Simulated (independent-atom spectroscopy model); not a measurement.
Simulated ion backscattering from a thin film (Rutherford cross sections with L'Ecuyer screening, mean atomic weights, no energy loss or resonances); ideal resolution, and atoms about as light as the ion give no peak. Conditions: 1 MeV ⁴He ions, scattering angle 160°.

Problem. Which composition gives this spectrum?

```
energy (keV)  relative intensity
         644                48.0
         834                76.7
         866                61.7
         898               100.0
```

In this model the signal per atom, relative to the largest, is 0.0800 for the peak at 644, 0.384 for the peak at 834, 0.617 for the peak at 866, 1.00 for the peak at 898.

A. Rb₂NdAgCl₆
B. Rb₂Nd₂AgCl₅
C. Rb₂Nd₂AgCl₇
D. Rb₂Nd₂AgCl₁₂

Solution. A. Assignments: 644 Cl, 834 Rb, 866 Ag, 898 Nd. Intensity over signal per atom gives Cl 48.0/0.0800 ≈ 600, Rb 76.7/0.384 ≈ 200, Ag 61.7/0.617 ≈ 100, Nd 100.0/1.00 ≈ 100, in the ratio 6 : 2 : 1 : 1.
